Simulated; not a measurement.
Relaxed TaC (rock salt):

```
CELL_PARAMETERS angstrom
      0.00000     4.47589     4.47589
      2.23794     0.00000     2.23794
      2.23794     2.23794     0.00000
ATOMIC_POSITIONS crystal
  C  0.00000 0.00000 0.00000
  C  0.50000 0.00000 0.00000
  Ta 0.25000 0.50000 0.50000
  Ta 0.75000 0.50000 0.50000
```

A phonon eigenvector at L = (0.5, 0.0, 0.0) is frozen into this cell: atom i moves by Q times the vector below, so Q is the largest atomic displacement, in Å. The cell is held. It is one choice among 2 degenerate patterns. (q is in reciprocal vectors of the primitive cell; the cell shown is doubled to hold the pattern.)

| atom | x | y | z |
|---|---|---|---|
| Ta3 | -0.285 | 0.520 | -0.805 |
| Ta4 | 0.285 | -0.520 | 0.805 |

Atoms not listed stay in place.

The numbers are results of PBE (plane waves to 420 eV, PAW, scalar-relativistic), not measurements. k mesh 9×18×18 (Γ-centred), Fermi-Dirac smearing 0.05 eV. The energy includes the smearing's −TS. With partly filled bands, energies and forces of such displacements shift with the k mesh and the smearing. Spin-orbit coupling is left out, though Ta is heavy. TaC is run without spin polarisation. TaC was relaxed with its symmetry unable to fall. The PAW data are the program's earlier set. The zero of ΔE is the undisplaced structure.

Question: Estimate the ΔE (meV/cell) for Q (Å) = -0.233, -0.187, -0.093, 0.047, 0.093, 0.280.

Answer: 
```tsv
Q (Å)	ΔE (meV/cell)
-0.233	413
-0.187	234
-0.093	43
0.047	10
0.093	43
0.280	659
```

(A displaced cell: forces are minus the slopes of the energy, force constants its curvatures, and phonons follow from these.)
